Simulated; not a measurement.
# Notes on a calculation: AlB2-type ThGa2

**The experiment.** The Crystallography Open Database holds a cell as deposited of hexagonal ThGa2 (space group P6/mmm), temperature not stated (1983): a, c = 4.249, 4.253 Å, 22.17 Å³/atom.

Method: PBEsol, scalar-relativistic; no spin polarisation; PAW, 420 eV, 8×8×8 k-mesh, Gaussian smearing of 0.05 eV. The datasets are the program's generated set soft_2.

The start was a prototype's sites filled with these elements; the Crystallography Open Database holds the compound in this structure.

The start, 8 % over the database's volume:

```
Th Ga
1.0
     4.24671    0.00000    0.00000
    -2.12336    3.67776    0.00000
     0.00000    0.00000    4.59818
Th Ga
1 2
Direct
  0.00000 0.00000 0.00000
  0.33333 0.66667 0.50000
  0.66667 0.33333 0.50000
```

The first steps of the search for zero pressure:

```
run   level  k-mesh        kind  V (Å³/atom)  P (GPa)  gap on the mesh (eV)
  1  PBEsol   6×6×4  fixed cell        23.94     -7.8                 metal
```

In a fixed cell the atoms aren't relaxed, so its pressure can be far from that of the relaxed cell at the same volume.

(1) At which volume does PBEsol reach zero pressure?

Answer:

(1) About 21.6 Å³/atom, about 10 % under the start.

The steps that followed:

```
run   level  k-mesh                                   kind  V (Å³/atom)  P (GPa)  E − E(final) (meV/atom)  gap on the mesh (eV)
  2  PBEsol   6×6×4  shape and atoms relaxed, volume fixed        23.94     -8.5                        –                 metal
  3  PBEsol   6×6×4  shape and atoms relaxed, volume fixed        22.74     -5.0                        –                 metal
  4  PBEsol   6×6×4  shape and atoms relaxed, volume fixed        21.60     -0.3                        –                 metal
  5  PBEsol   8×8×8  shape and atoms relaxed, volume fixed        21.60     -0.2                      0.0                 metal
  6  PBEsol   8×8×8  shape and atoms relaxed, volume fixed        21.57     -0.1                      0.0                 metal
```

The final structure (symmetry read at 0.01 Å). Symmetry: P6/mmm, No. 191, hexagonal system. The conventional cell has a = 4.223 Å, b = 4.223 Å, c = 4.189 Å, α = 90.00°, β = 90.00°, γ = 120.00°. Th (site symmetry 6/mmm) has 12 Ga at 3.21 Å as nearest neighbours. Around Ga (site symmetry -6m2) lie 3 Ga at 2.44 Å. (Neighbours are counted to 15 % beyond the shortest distance.)

- At the final geometry the gap, band path included, is zero (metallic).
- Against the elements' standard states, run alike and uncorrected, the formation energy is -0.66 eV/atom.
- The runs in the table took roughly 1 core-minutes.

**Against experiment.** PBEsol gives 4.223, 4.189 Å and 21.57 Å³/atom, −2.7 % in volume (−0.9 % in length) from the database's cell. The axes miss by −0.6 %, −1.5 %. PBEsol was built to cure PBE's overestimate of volumes, and the static lattice lacks thermal expansion. Spin–orbit coupling, left out, also moves the volume of such heavy elements' compounds. The database's entry may also be off.

Spin–orbit coupling, which matters for such heavy elements, is left out.
